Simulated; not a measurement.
The start is a generated trial cell of Al2Au in the AFLOW prototype A2B_cF24_227_d_a (C15, as in MgCu2). The structure is fully relaxed (lattice and positions, P = 0) with PBE (plane waves to 420 eV, PAW, scalar-relativistic). The first steps use a coarse 8×8×8 k-mesh.

Starting cell:
```yaml
crystal:
  lattice:
    - [0.00000, 3.68208, 3.68208]
    - [3.68208, 0.00000, 3.68208]
    - [3.68208, 3.68208, 0.00000]
  atoms:
    - { symbol: Al, position: [0.12500, 0.12500, 0.12500] }
    - { symbol: Al, position: [0.62500, 0.12500, 0.12500] }
    - { symbol: Al, position: [0.12500, 0.62500, 0.12500] }
    - { symbol: Al, position: [0.12500, 0.12500, 0.62500] }
    - { symbol: Au, position: [0.75000, 0.75000, 0.75000] }
    - { symbol: Au, position: [0.50000, 0.50000, 0.50000] }
```

```json
{
  "initial_pressure": "+5.3 GPa (positive: the cell is compressed)",
  "energy_released": "0.02 eV/atom",
  "volume_change": "+5.7 %, from 16.64 to 17.59 Å³/atom",
  "Shortest distances (start → end)": "The closest pairs of elements (up to four, under 3.6 Å), start → end: Al–Al 2.60 → 2.65 Å; Al–Au 3.05 → 3.11 Å; Au–Au 3.19 → 3.25 Å",
  "band_gap_at_the_end": "zero (metallic)",
  "optimiser_moves": "5"
}
```

Relaxed structure:

```cif
data_Al16Au8
_chemical_formula_sum 'Al16 Au8'
_space_group_name_H-M_alt 'Fd-3m :1'
_space_group_IT_number 227
_space_group_name_Hall 'F 4d 2 3 -1d'
_cell_length_a 7.50165
_cell_length_b 7.50165
_cell_length_c 7.50165
_cell_angle_alpha 90.000
_cell_angle_beta 90.000
_cell_angle_gamma 90.000
loop_
_atom_site_label
_atom_site_type_symbol
_atom_site_symmetry_multiplicity
_atom_site_Wyckoff_symbol
_atom_site_fract_x
_atom_site_fract_y
_atom_site_fract_z
_atom_site_occupancy
Al1 Al 16 d 0.62500 0.62500 0.62500 1
Au1 Au 8 a 0.00000 0.00000 0.00000 1
```
(The calculation used a cell of 6 atoms; values per cell refer to that cell.)

Final values are on a 11×11×11 k-mesh of the relaxed cell. No spin polarisation in the result.

The run could not lose the symmetry of its start: the end is stationary, and may be a saddle point rather than a minimum.

All atoms sit on sites fixed by symmetry, so only the cell could relax.

The relaxed structure here is a generated cell of Al2Au: the first start was made by placing the elements on the sites of a structure type, and the end was not matched to a known phase here, so it may be hypothetical.
